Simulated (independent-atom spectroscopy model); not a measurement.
## MgH₂SeO₅: photoelectron survey

Material: MgH₂SeO₅, density 3.037 g/cm³ (from a DFT-relaxed cell). Peak areas are calculated for a homogeneous solid (computed cross sections, dipole angular factors, TPP-2M paths, tabulated binding energies of the elements, no chemical shifts). The TPP-2M gap parameter is set to 0, which shortens the paths if the solid is an insulator. Listed are full shells bound by more than 14 eV, with kinetic energy above 150 eV and area above 1 % of the strongest (a doublet is listed only if both partners pass the cuts on binding and kinetic energy, and then whole if its stronger partner passes 1 %); Auger lines and the 2s levels of N, O and F are left out, and shallow levels are bands in real solids.

Input settings:

```yaml
task: "xps"
elements: ["Mg", "H", "Se", "O"]
counts: [1, 2, 1, 5]
density: 3.037   # g/cm^3
photon_energy: 1486.7   # eV
source_analyser_angle: 54.7   # deg
valence_electrons: 40
tpp_gap_parameter: 0.0   # eV
```

Conditions: photon energy 1486.7 eV, 54.7° between source and analyser.

| binding energy (eV) | assignment | relative intensity |
| --- | --- | --- |
| 49.3 | Mg 2p | 3.1 |
| 54.6 | Se 3d5/2 | 12.6 |
| 55.5 | Se 3d3/2 | 8.7 |
| 88.6 | Mg 2s | 5.3 |
| 160.7 | Se 3p3/2 | 26.5 |
| 166.5 | Se 3p1/2 | 13.7 |
| 229.6 | Se 3s | 12.2 |
| 532.0 | O 1s | 100.0 |
| 1303.0 | Mg 1s | 26.2 |

No peak is listed for H: its lines are not excited, lie outside the range or fall under the cut.
